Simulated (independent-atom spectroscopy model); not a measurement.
Calculated: specular X-ray reflectivity by Parratt recursion with Névot-Croce roughness and Henke factors; no beam divergence or background; θ is the grazing angle of incidence, not 2θ. Photon energy 8047.8 eV (λ = 1.5406 Å).

Task: A film of Pd lies on InP (density 4.81 g/cm³, roughness 0.54 nm). What thickness, density and surface roughness give this curve?

(θ (°), log₁₀ R): (0.100, -0.02), (0.150, -0.03), (0.200, -0.04), (0.250, -0.05), (0.300, -0.07), (0.350, -0.10), (0.400, -0.16), (0.450, -0.39), (0.500, -1.16), (0.550, -1.01), (0.600, -1.45), (0.650, -1.99), (0.700, -1.65), (0.750, -1.79), (0.800, -2.42), (0.850, -2.46), (0.900, -2.17), (0.950, -2.32), (1.000, -2.89), (1.050, -2.97), (1.100, -2.64), (1.150, -2.71), (1.200, -3.16), (1.250, -3.48), (1.300, -3.10), (1.350, -3.05), (1.400, -3.34), (1.450, -3.84), (1.500, -3.59), (1.550, -3.40), (1.600, -3.54), (1.650, -3.98), (1.700, -4.08), (1.750, -3.79), (1.800, -3.79), (1.850, -4.08), (1.900, -4.43), (1.950, -4.23), (2.000, -4.09), (2.050, -4.22)

Result: The curve was made with thickness 19.1 nm, density 10.57 g/cm³ and roughness 0.37 nm. In a fit the fringe spacing fixes the thickness, the fringe contrast, and the critical angle where the film's is the higher one, the density, and the decay at high angle the roughness. Three successive clear minima on this grid, from 1.45° to 1.9°, give λ/(2Δsin θ) ≈ 20 nm without a refraction correction.
